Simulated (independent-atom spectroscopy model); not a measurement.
# Electron backscattering and penetration of Cr₂N

Material: Cr₂N, density 6.55 g/cm³ (from a cell in the Crystallography Open Database). Monte Carlo simulation with 6000 electron tracks, free-atom Dirac elastic cross sections and the Joy-Luo stopping power; no straggling, secondaries or channelling.

Beam tilt 45° from the normal.

| beam (keV) | backscatter coefficient | mean exit energy / beam energy | depth holding 99 % of tracks (nm) | median deposition depth (nm) | radius holding 90 % of exits (nm) |
| --- | --- | --- | --- | --- | --- |
| 10 | 0.36 | 0.70 | 410 | 120 | 260 |
| 25 | 0.36 | 0.71 | 1900 | 560 | 1200 |
| 30 | 0.36 | 0.72 | 2600 | 770 | 1700 |

Run: 1.9 s of CPU time on 1 thread of Intel(R) Xeon(R) Processor @ 2.60GHz (shared host), peak memory 0.87 GiB.
